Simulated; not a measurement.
The slice is one period of a {110} plane through atoms; its size isn't given.

Computed with PBE (plane waves to 420 eV, PAW, scalar-relativistic). Near the nuclei the fields are pseudised (PAW); where an atom keeps semicore shells as valence, they peak there.

```
|@@@@%%##++==----::::::::::::::::----==++##%%@@|
|%%%%##**++==--::::::........::::::--==++**##%%|
|####**++==----::::............::::----==++**##|
|++++++==----::::................::::----==++++|
|======----::::......        ......::::----====|
|--------::::......            ......::::------|
|::::::::::......                ......::::::::|
|::::::::........                ........::::::|
|..............                    ............|
|............                        ..........|
|........                                ......|
|                      ....                    |
|                ................              |
|              ....................            |
|            ......::::::::::::......          |
|          ......::::::::::::::::......        |
|        ......::::------------::::......      |
|        ....::::------====------::::....      |
|      ....::::----============----::::....    |
|    ....::::----====++++++++====----::::....  |
|........::----====++++++++++++====----::......|
|......::::--====++++********++++====--::::....|
|..::::::----====++************++====----::::::|
|::::::::----==++++************++++==----::::::|
|::::--------==++++************++++==--------::|
|----------======++++********++++======--------|
|========--======++++++++++++++++======--======|
|++++++============++++++++++++============++++|
|####**++================================++**##|
|%%%%##**++==----------====----------==++**##%%|
|@@@@%%##++==------------------------==++##%%@@|
|@@@@%%##++==------::::::::::::------==++##%%@@|
```
Scale: ten equal steps from -1.47 (start of ' ') to 1.72 (end of '@'), in the order ' .:-=+*#%@'. Values: log₁₀ of the valence density in e/Å³. The map has 23 points along u (two characters each, u = 0 at the left) and 32 along v (v = 0 in the bottom row). The scale is logarithmic, as a density can span decades between atoms and voids.

```
|xxxxxx001122222222333333333333222222221100xxxx|
|xxxxxx001122222222222222222222222222221100xxxx|
|0000001122222211111111111111111111222222110000|
|1111112222222211111100000000111111222222221111|
|2222222222221111110000000000001111112222222222|
|2222222222111111000000000000000011111122222222|
|2211111111111111000000000000000011111111111111|
|1111111111111100000000000000000000111111111111|
|1111111111000000000000000000000000000011111111|
|1111000000000000000000000000000000000000000011|
|0000000000000000000000000000000000000000000000|
|0000000000000000000000000000000000000000000000|
|0000000000000000000011111111000000000000000000|
|0000000000000000111111222211111100000000000000|
|0000000000000011222233333333222211000000000000|
|0000000000001122334455555555443322110000000000|
|0000000000112244556677777777665544221100000000|
|0000000011224455777788888888777755442211000000|
|0000001122445577888899999999888877554422110000|
|0000002233557788889999999999998888775533220000|
|0000112244667788998888777788889988776644221100|
|11111133557788998877xxxxxxxx778899887755331111|
|111122446677999988xxxxxxxxxxxx8899997766442211|
|111122336688999988xxxxxxxxxxxx8899998866332211|
|222222335577999999xxxxxxxxxxxx9999997755332222|
|22222222446699999988xxxxxxxx889999996644222222|
|2222222233557799999988777788999999775533222222|
|1111112222336688999999999999999988663322221111|
|0000001122334466889999999999998866443322110000|
|xxxxxx001122334466888888888888664433221100xxxx|
|xxxxxx001122223344667777777766443322221100xxxx|
|xxxxxx001122222233445555555544332222221100xxxx|
```
Scale: ten equal steps from 0.01 (start of '0') to 0.85 (end of '9'), in the order '0123456789'. Values: electron localisation function (ELF). The map has 23 points along u (two characters each, u = 0 at the left) and 32 along v (v = 0 in the bottom row). Points within 0.4 Å of a nucleus are blanked (x), as the pseudised field means little there.

Which relaxed crystal do these maps come from?
A. GaN (zinc blende)
B. BAs (zinc blende)
C. hypothetical PbTe (zinc blende)

A, GaN (zinc blende). Atoms on the slice: N at (0.50, 0.25); Ga at (0.00, 0.00)

All were relaxed with their symmetry unable to fall. PbTe was placed on the zincblende prototype; in this space group it isn't among the measured cells at hand, so it is a hypothetical phase, unless it forms under other conditions; the measured ambient cells at hand have space group No. 225. Spin-orbit coupling is left out.
